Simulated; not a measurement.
# From formation energies to a reaction energy: TaBrF4

Level of theory: DFT PBE, scalar-relativistic, plane waves, PAW. Settings: cutoff 420 eV, Γ-centred meshes spaced at most about 0.3 Å⁻¹, and about 0.25 Å⁻¹ or finer for metals (2π included), Gaussian smearing. Spin is collinear in cells that carry moments; the others ran without spin or lost their moments.

The zero of energy is the elements' standard structures at the same level (F₂ as a molecule); no fitted shifts are applied. The references include crystalline Br.

All energies are static (0 K, no zero-point motion). No dispersion correction is applied, so the spacing and binding between layers, chains or molecules are poorly described (TaBrF4 P4/mmm, TaBr5 C2/m, TaF5 C2/m). Spin–orbit coupling, which can matter for Ta, is left out. The reference form of Br is held partly by dispersion forces, which this level lacks. The magnetic state reached may not be the lowest.

A trial structure of TaBrF4 (reached from: NbVH4 type (P4/mmm); relaxed: space group P4/mmm (No. 123), a = 3.508 Å, c = 9.226 Å) has a formation energy of -2.244 eV/atom. At its composition the lowest mixture among the elements and 6 reference phases computed alike (others may be missing) consists of these:

```tsv
phase	source	ΔE_f (eV/atom)
TaBr5 (C2/m)	Materials Project	-0.949
TaF5 (C2/m)	Materials Project	-3.235
```

Problem. Write the balanced decomposition and find its energy per atom, per formula unit and per mole of formula units.

Solution. Balancing Ta, Br and F gives 5 TaBrF4 → TaBr5 + 4 TaF5. The left side holds 30 atoms, and the products take 6/30 (TaBr5) and 24/30 (TaF5) of them. The mixture therefore lies at 6/30 × (-0.949) + 24/30 × (-3.235) = -2.778 eV/atom. The reaction energy is -2.778 − (-2.244) = -0.534 eV/atom. Times 6 atoms that is -3.204 eV per TaBrF4, and times 96.485 it is -309 kJ per mole of TaBrF4. Decomposition is downhill, so the trial structure is unstable against this mixture.
